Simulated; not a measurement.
MgF2:
```cif
data_F4Mg2
_chemical_formula_sum 'Mg2 F4'
_space_group_name_H-M_alt 'P42/mnm'
_space_group_IT_number 136
_space_group_name_Hall '-P 4n 2n'
_cell_length_a 4.55565
_cell_length_b 4.55565
_cell_length_c 3.01220
_cell_angle_alpha 90.000
_cell_angle_beta 90.000
_cell_angle_gamma 90.000
loop_
_atom_site_label
_atom_site_type_symbol
_atom_site_symmetry_multiplicity
_atom_site_Wyckoff_symbol
_atom_site_fract_x
_atom_site_fract_y
_atom_site_fract_z
_atom_site_occupancy
Mg1 Mg 2 a 0.00000 0.00000 0.00000 1
F1 F 4 f 0.30298 0.30298 0.00000 1
```

Relaxed at zero pressure with the unnamed program at the LDA level (PAW).

Problem. The volume is lowered by 3 % and shape and atoms relax at that volume. What pressure results, and how do the axes share the change?

Solution. 3.6 GPa; a -1.1 %, b -1.1 %, c -0.9 %; the energy rises by 3 meV/atom.

Problem. The gap sampled on the k-mesh is 7.09 eV before. And after?

Solution. 7.31 eV.

Problem. Give the new structure.

Solution. 
Space group P4₂/mnm (No. 136); a = 4.506 Å, b = 4.506 Å, c = 2.986 Å, α = 90.00°, β = 90.00°, γ = 90.00°

```json
[
 {"atom": "Mg", "site": "2a", "symmetry": "m.mm", "x": "0.0000", "y": "0.0000", "z": "0.0000"},
 {"atom": "F", "site": "4f", "symmetry": "m.2m", "x": "0.3025", "y": "0.3025", "z": "0.0000"}
]
```

The phase is kept; no other phase was compared at this pressure.

Space group P4_2/mnm (rutile). The cell was relaxed with LDA under the symmetry of its start.

Potentials: the later of the program's two PAW sets.
